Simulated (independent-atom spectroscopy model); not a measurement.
Electron backscattering and penetration of Cr₃P₂O₈

Material: Cr₃P₂O₈, density 3.535 g/cm³ (from a DFT-relaxed cell). Monte Carlo simulation with 6000 electron tracks, free-atom Dirac elastic cross sections and the Joy-Luo stopping power; no straggling, secondaries or channelling.

Input settings:

```yaml
task: "sem"
elements: ["Cr", "P", "O"]
counts: [3, 2, 8]
density: 3.535   # g/cm^3
beam_energy: [7, 15, 50]   # keV
tilt: 30   # deg
```

Beam tilt 30° from the normal.

```
beam (keV)  backscatter coefficient  mean exit energy / beam energy  depth holding 99 % of tracks (nm)  median deposition depth (nm)  radius holding 90 % of exits (nm)
         7                     0.23                            0.64                                400                           130                                260
        15                     0.23                            0.65                               1500                           490                                940
        50                     0.22                            0.63                              12000                          4000                               7700
```

Run: 2.1 s of CPU time on 1 thread of Intel(R) Xeon(R) Processor @ 2.60GHz (shared host), peak memory 0.87 GiB.
